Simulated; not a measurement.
Clean, relaxed (100) surface of ScAl, space group Pm-3m (No. 221) (top face towards +c; atoms held fixed, by place in the list: 1, 2, 3):

```yaml
crystal:
  lattice:
    - [3.37910, 0.00000, 0.00000]
    - [0.00000, 3.37910, 0.00000]
    - [0.00000, 0.00000, 25.44775]
  atoms:
    - { symbol: Sc, position: [0.50000, 0.50000, 0.33402] }
    - { symbol: Al, position: [0.00000, 0.00000, 0.40041] }
    - { symbol: Sc, position: [0.50000, 0.50000, 0.46680] }
    - { symbol: Al, position: [0.00000, 0.00000, 0.53355] }
    - { symbol: Sc, position: [0.50000, 0.50000, 0.60072] }
    - { symbol: Al, position: [0.00000, 0.00000, 0.66154] }
```

These are results of an electronic-structure code, DFT PBE, scalar-relativistic, plane waves, PAW, not measurements. Settings: cutoff 420 eV, Γ-centred mesh 9×9×1 on the computed 6-atom cell, Gaussian smearing of 0.10 eV; no spin polarisation. The cell repeats along c with a dipole correction in the vacuum.

With the adsorbate the run is spin-polarised, so any moments that the slab's own atoms take up count into E_ads.

W (atom) is put at the bridge (Al-Al) at (0.00, 0.50) site, one adsorbate per 11.4 Å², and relaxed. The adsorption energy is E(slab + adsorbate) − E(slab) − E(free adsorbate, spin-polarised where open-shell). Heights count from the highest slab atom after relaxation. Bonded neighbours lie within 1.25 times the sum of covalent radii (1.35 for H) and, on that scale, within 12 % of the closest. With the adsorbate the cell is lengthened along c to keep the vacuum.

Q: How strongly does it bind, and where does its anchoring atom end?

A: -4.26 eV; at (0.00, 0.50), 2 bonded neighbours (Al).

Q: How high does its anchoring atom sit over the highest slab atom, and what is the shortest contact with the surface?

A: 1.86 Å; W–Al 2.51 Å.

Q: The clean face has a work function of 3.87 eV. How does the adsorbate change it?

A: By +0.43 eV.

Each end is the local minimum or symmetric point that its start leads to.

For at least one of the starts the bottom face's work function also shifts by over 0.1 eV: the slab is too thin to screen the adsorbate, so the work functions aren't converged with thickness.

Wall-clock times, where recorded: PBE cell relaxation (2 atoms), 4.8 s on 2 threads; PBE single point, 4.9 min on one thread; PBE relaxation (4 runs, 6 to 7 atoms), 21 s to 13 min each on one thread. They ran on various AMD EPYC, Arm Neoverse and Intel Xeon processors (where recorded). Launch command of the longest: `dft run input.yaml --threads 1 --pin off --max-ram 2560MiB --backend cpu --events-out ev --progress --plain --runs-dir out`. This isn't a like-for-like benchmark. Some hosts were shared, so the times are rough. The program was a development build.
